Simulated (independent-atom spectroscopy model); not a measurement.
# SrAs₂Ru₂: microprobe k-ratios

Material: SrAs₂Ru₂, density 7.347 g/cm³ (from a DFT-relaxed cell). k-ratios are calculated against notional pure-element standards by Monte Carlo with 8000 tracks; absorption is included, secondary fluorescence is not, and H to Be give no line.

Beam 20 keV at normal incidence, take-off angle 40°.

```
 line  mass share (%)  k-ratio  k / mass fraction  escaping fraction  mean depth (nm)
Sr Lα            19.9    0.131               0.66               0.46              390
As Lα            34.1    0.243               0.71               0.43              400
Ru Lα            46.0    0.359               0.78               0.62              370
```

Run: 0.84 s of CPU time on 1 thread of Intel(R) Xeon(R) Processor @ 2.60GHz (shared host), peak memory 0.87 GiB. The time includes the standards where they had not yet been cached.
